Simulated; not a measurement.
## A trial form of HfHBr3

Computed with an electronic-structure code, DFT PBE, scalar-relativistic, plane waves, PAW. Cutoff 420 eV, Gaussian smearing, Γ-centred meshes. Cell and atoms relax first on a coarse mesh and then on a finer one. In between, the cell is made exact in the group found at 0.06 Å. In metals the finer mesh still leaves noise of several meV/atom or more. The steps can't lower the symmetry of their start. No spin polarisation.

The guess for HfHBr3 was made by a generator: species swapped into a database cell of CsCdBr3 (Pm-3m, No. 221), with H on the Cs sites and Hf on the Cd sites. Its size is a rough estimate.

```cif
data_structure
_symmetry_space_group_name_H-M 'P 1'
_symmetry_Int_Tables_number 1
_cell_length_a 4.9730
_cell_length_b 4.9730
_cell_length_c 4.9730
_cell_angle_alpha 90.000
_cell_angle_beta 90.000
_cell_angle_gamma 90.000
_cell_volume 122.99
loop_
_atom_site_label
_atom_site_type_symbol
_atom_site_fract_x
_atom_site_fract_y
_atom_site_fract_z
_atom_site_occupancy
Hf1 Hf 0.50000 0.50000 0.50000 1
H1 H 0.00000 0.00000 0.00000 1
Br1 Br 0.00000 0.50000 0.50000 1
Br2 Br 0.50000 0.50000 0.00000 1
Br3 Br 0.50000 0.00000 0.50000 1
```

Energies over the elements count from the elements' standard structures at the same level (H₂ as a molecule), with no fitted energy shifts. The references include crystalline Br.

Question: Which structure results?

Answer: The symmetry stays Pm-3m (No. 221). The end has the cubic perovskite type. The volume per atom grows by 16.8 %, from 24.6 to 28.7 Å³. The shortest distance goes from 2.49 Å (Hf–Br) to 2.62 Å (Hf–Br). The energy falls by about 0.11 eV/atom (the start's value is from the coarse mesh). Conventional cell: a = 5.238 Å. 

```cif
data_structure
_symmetry_space_group_name_H-M 'Pm-3m'
_symmetry_Int_Tables_number 221
_cell_length_a 5.2377
_cell_length_b 5.2377
_cell_length_c 5.2377
_cell_angle_alpha 90.000
_cell_angle_beta 90.000
_cell_angle_gamma 90.000
_cell_volume 143.68
loop_
_atom_site_label
_atom_site_type_symbol
_atom_site_symmetry_multiplicity
_atom_site_Wyckoff_symbol
_atom_site_fract_x
_atom_site_fract_y
_atom_site_fract_z
_atom_site_occupancy
Hf1 Hf 1 b 0.50000 0.50000 0.50000 1
H1 H 1 a 0.00000 0.00000 0.00000 1
Br1 Br 3 c 0.00000 0.50000 0.50000 1
```

Question: Give its energy and gap.

Answer: The formation energy is −0.29 eV/atom. The gap on the 8×8×8 mesh of the 5-atom cell is 0 eV (a metal).

The last run used Gaussian smearing of 0.10 eV. These runs have no spin–orbit coupling, which can matter for Hf. H stands nearly free of neighbours here, and without spin polarisation the energy of such atoms comes out too high. The cell is a metal run without spin; a magnetic state may lie lower. The reference form of Br is held partly by dispersion forces, which this level lacks. With hydrogen, zero-point motion can shift formation energies by some tens of meV/atom. A structure relaxed within its symmetry needn't be a true minimum. In all, the 3 runs took 110 s on 1 thread of Intel(R) Xeon(R) Processor @ 2.50GHz (Skylake/Cascade Lake) (shared host). Another cell of HfHBr3 relaxed alike, in R3m, lies 0.64 eV/atom lower, so this cell isn't the stable form at this level.
